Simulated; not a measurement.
HfO2:
```
CELL_PARAMETERS angstrom
      5.06356     0.00000     0.00000
      0.00000    10.01259     0.00000
      0.00000     0.00000     5.23008
ATOMIC_POSITIONS crystal
  Hf 0.75466 0.11550 0.46495
  Hf 0.24534 0.88450 0.53505
  Hf 0.74534 0.88450 0.96495
  Hf 0.25466 0.11550 0.03505
  Hf 0.25466 0.38450 0.53505
  Hf 0.74534 0.61550 0.46495
  Hf 0.24534 0.61550 0.03505
  Hf 0.75466 0.38450 0.96495
  O  0.99764 0.47711 0.26150
  O  0.00236 0.52289 0.73850
  O  0.50236 0.52289 0.76150
  O  0.49764 0.47711 0.23850
  O  0.49764 0.02289 0.73850
  O  0.50236 0.97711 0.26150
  O  0.00236 0.97711 0.23850
  O  0.99764 0.02289 0.76150
  O  0.62749 0.28984 0.62580
  O  0.37251 0.71016 0.37420
  O  0.87251 0.71016 0.12580
  O  0.12749 0.28984 0.87420
  O  0.12749 0.21016 0.37420
  O  0.87251 0.78984 0.62580
  O  0.37251 0.78984 0.87420
  O  0.62749 0.21016 0.12580
```

Relaxed with r²SCAN. Special points in fractions of this cell's reciprocal vectors: Γ (0.000, 0.000, 0.000); X (0.500, 0.000, 0.000); S (0.500, 0.500, 0.000); Y (0.000, 0.500, 0.000); Z (0.000, 0.000, 0.500); U (0.500, 0.000, 0.500); R (0.500, 0.500, 0.500); T (0.000, 0.500, 0.500).

Question: List the band energies nearest the valence-band maximum at these points for r²SCAN with spin–orbit coupling (plane waves, PAW).

Answer: In eV from the valence-band maximum; about four levels below and three above (degenerate sets whole), none deeper than 8.9 eV; points with the same levels are listed once.

```json
[
 {"k": "Γ", "below": "-0.04 -0.04 0.00 0.00", "above": "5.08 5.08 5.49 5.49"},
 {"k": "X", "below": "-0.16 -0.16 -0.16 -0.16", "above": "4.93 4.93 4.93 4.93"},
 {"k": "S", "below": "-0.22 -0.22 -0.22 -0.22", "above": "5.20 5.20 5.20 5.20"},
 {"k": "Y", "below": "-0.05 -0.05 -0.05 -0.05", "above": "5.34 5.34 5.34 5.34"},
 {"k": "Z", "below": "-0.22 -0.22 -0.22 -0.22", "above": "5.35 5.35 5.35 5.35"},
 {"k": "U", "below": "-0.45 -0.45 -0.45 -0.45", "above": "5.22 5.22 5.22 5.22"},
 {"k": "R", "below": "-0.61 -0.61 -0.60 -0.60", "above": "5.33 5.33 5.40 5.40"},
 {"k": "T", "below": "-0.38 -0.38 -0.38 -0.38 -0.37 -0.37 -0.37 -0.37", "above": "5.41 5.41 5.41 5.41"}
]
```

Space group Pbca. The first step of the workflow began from a Materials Project structure, measured or hypothetical; the Crystallography Open Database files this formula in space group No. 61, but the cells were not matched. It is not the phase usual at ambient conditions (monoclinic, space group No. 14). Symmetry was held in the r²SCAN relaxation; its stability against distortions is not shown here. No spin polarisation was allowed.

Potentials: the earlier of the program's two PAW sets.
